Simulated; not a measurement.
In PBEsol in a plane-wave PAW code, IrPdN₂ in the trigonal phase (R-3m; Ir on 3b, Pd on 3a, N on 6c) relaxes to a = 3.009 Å, c = 18.088 Å. Ir has 6 nearest neighbours from 2.03 Å (octahedral); Pd has 2 nearest neighbours from 1.97 Å (linear); N has 4 nearest neighbours from 1.97 Å (tetrahedral). Its formation energy from the elements is 0.58 eV/atom, with no fitted shifts.

Electronic character: metallic (no gap). The magnetic state found is non-magnetic (starting moments vanished).

The highest mode at Γ lies at 683 cm^-1.

The start of the workflow was typed in or built on a structure type; neither database checked (COD, Materials Project) lists it. Whether it is the stable phase at ambient conditions was not checked. The PBEsol relaxation kept the symmetry of its start; whether a distortion lowers the energy is not shown. The workflow began spin-polarised and lost its moments. Its formation energy is positive at this level, so the cell may be metastable or incomplete. As this level gives no gap, phonon frequencies hold no LO–TO term and depend on the k-mesh and smearing (Fermi–Dirac, 0.1 eV here). The references are the lowest solids computed at this level, not always the standard phases (solids in place of the gases). Scalar-relativistic: spin–orbit coupling is off unless named, which matters more the heavier the elements.

Potentials: the earlier of the program's two PAW sets. The files were generated under PBE; for other functionals the program regenerates the frozen cores, and for LDA and PBEsol the local potential too.
